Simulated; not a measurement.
Ca₄Sb₂O:
```xyz
7
Lattice="-2.3429 2.3429 8.1619 2.3429 -2.3429 8.1619 2.3429 2.3429 -8.1619" Properties=species:S:1:pos:R:3 pbc="T T T"
Ca     0.0000     0.0000    10.8625
Ca     0.0000     0.0000     5.4612
Ca     2.3429     0.0000     0.0000
Ca     0.0000     2.3429     0.0000
Sb     0.0000     0.0000    14.0517
Sb     0.0000     0.0000     2.2721
O      0.0000     0.0000     8.1619
```

Relaxed with HSE06. Special points in fractions of this cell's reciprocal vectors: Γ (0.000, 0.000, 0.000); X (0.000, 0.000, 0.500); P (0.250, 0.250, 0.250); N (0.000, 0.500, 0.000); M (0.500, 0.500, -0.500); S (0.271, 0.729, -0.271); S0 (-0.271, 0.271, 0.271); R (-0.041, 0.041, 0.500); G (0.500, 0.500, -0.041).

Task: List the band energies nearest the valence-band maximum at these points for plane-wave PAW HSE06.

Result: In eV from the valence-band maximum; about four levels below and three above (degenerate sets whole), none deeper than 8.9 eV; points with the same levels are listed once.

```
k                        below           above
-  ---------------------------  --------------
Γ  -0.86 -0.86 -0.04 0.00 0.00  2.03 2.25 2.42
X      -2.00 -1.63 -1.62 -1.11  2.10 2.54 3.16
P      -1.78 -1.78 -1.59 -1.15  2.31 2.31 3.24
N      -1.75 -1.08 -0.88 -0.75  2.81 3.30 3.31
M      -0.67 -0.67 -0.34 -0.34  1.57 2.08 2.87
S      -1.85 -0.99 -0.87 -0.76  2.69 3.12 3.36
R      -2.06 -1.62 -1.58 -1.11  2.12 2.59 3.18
```

Space group I4/mmm. The workflow started from a Materials Project entry (that database holds measured and hypothetical structures alike); the Crystallography Open Database files this formula in space group No. 139, but the cells were not matched. Whether it is the stable phase at ambient conditions was not checked. The HSE06 relaxation kept the symmetry of its start; its stability against distortions is not shown here. The hybrid was solved on a coarse mesh, the path and, where they were found, the r²SCAN edge points; its band edges are the extreme levels among these. Scalar-relativistic: spin–orbit coupling is off unless named, which matters more the heavier the elements.

Potentials: the later of the program's two PAW sets.
